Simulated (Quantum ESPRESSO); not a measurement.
Electric field gradients in LiNbO2

```yaml
crystal:
  lattice:
    - [2.92178, 0.00000, 0.00000]
    - [-1.46089, 2.53034, 0.00000]
    - [0.00000, 0.00000, 10.45103]
  atoms:
    - { symbol: Li, position: [0.00000, 0.00000, 0.00000] }
    - { symbol: Li, position: [0.00000, 0.00000, 0.50000] }
    - { symbol: Nb, position: [0.33333, 0.66667, 0.75000] }
    - { symbol: Nb, position: [0.66667, 0.33333, 0.25000] }
    - { symbol: O, position: [0.33333, 0.66667, 0.12183] }
    - { symbol: O, position: [0.66667, 0.33333, 0.87817] }
    - { symbol: O, position: [0.66667, 0.33333, 0.62183] }
    - { symbol: O, position: [0.33333, 0.66667, 0.37817] }
```
The cell comes from the Materials Project (a computed structure). It is LiNbO2 in P6₃/mmc; whether this form has been observed was not checked. Stability against distortions was not tested. Forces on the atoms reach 0.35 eV/Å at this level. The run has no spin polarisation.

Computed: field gradients by PBE PAW (JTH datasets; density from pw.x of a modified build of Quantum ESPRESSO, gradients reconstructed from it by a script), 22.5 Ha, k-mesh 9×9×3 through Γ.

| site | site symmetry | Vzz (a.u.) | η_Q | ∣C_Q∣ (MHz) |
|---|---|---|---|---|
| Li (atoms 1, 2) | -3m | under 0.02 | – | under 0.19 (⁷Li) |
| Nb (atoms 3, 4) | -6m2 | 0.410 | 0.00 | 30.8 (⁹³Nb) |
| O (atoms 5, 6, 7, 8) | 3m | -0.174 | 0.00 | 1.04 (¹⁷O) |

Quadrupole moments taken as inputs (sizes, barn, from the tables of PySCF and pymatgen): ⁷Li 0.0401, ⁹³Nb 0.32, ¹⁷O 0.0256.

Convention: |Vzz| is the largest principal value, η_Q = (Vxx − Vyy)/Vzz, |C_Q| = |eQVzz/h|. Cores are frozen. Against all-electron runs on small test molecules, this scheme's |Vzz| missed by −2 to +6 % on O. Nb had no test against all-electron runs.
